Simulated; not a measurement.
# How far is this ScAl from the hull?

Computed with DFT PBE, scalar-relativistic, plane waves, PAW. All cells share a 420 eV cutoff and Γ-centred k meshes spaced at most about 0.3 Å⁻¹ (about 0.25 or finer for metals, 2π included). No spin polarisation.

Energies over the elements count from the elements' standard structures at the same level, with no fitted energy shifts.

All energies are static (0 K, no zero-point motion).

The competitors are the elements and 5 reference phases of this chemical system (from databases or known types: Sc2Al, Sc3Al, ScAl, ScAl2, ScAl3), relaxed at the same level; other known phases may be missing.

The candidate was reached from: SbPd type (P6_3/mmc).

```
Sc Al
1.0
     3.21936    0.00000    0.00000
    -1.60968    2.78805    0.00000
     0.00000    0.00000    9.38178
Sc Al
2 2
Cartesian
  0.0000 0.0000 0.0000
  0.0000 0.0000 4.6909
  0.0000 1.8587 2.3454
  1.6097 0.9293 7.0363
```

Q: Is it stable, and against what?

A: Not the lowest form: another structure of the same formula lies lower. Its formation energy is -0.189 eV/atom. The lowest competing phase at this composition is this:

```tsv
phase	space group	source	share of atoms	ΔE_f (eV/atom)
ScAl	Pm-3m (No. 221)	Materials Project	1.0000	-0.448
```

The candidate lies 0.26 eV/atom above this phase. The candidate matches no cell in the subsets of the Crystallography Open Database and the Materials Project at hand. A phase this far over the hull is unlikely to be made.
